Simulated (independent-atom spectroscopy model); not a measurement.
Simulated: refractive index n = 1 − δ + i β from Henke atomic scattering factors, independent atoms; the tables cover 30 eV to 30 keV.

The intended calculation: LuCrO₃, density 8.697 g/cm³, photon energy 1486.7 eV.

**Question.** This was typed. What does the program do?

```yaml
formula: Lu3CrO
density: 8.697   # g/cm3
photon_energy: 1486.7   # eV
```

**Answer.** It runs and returns δ = 3.634e-04, β = 9.321e-05. The atom counts were typed in reverse order, Lu₃CrO for LuCrO₃. The sound input gives δ = 4.888e-04 and β = 1.014e-04.
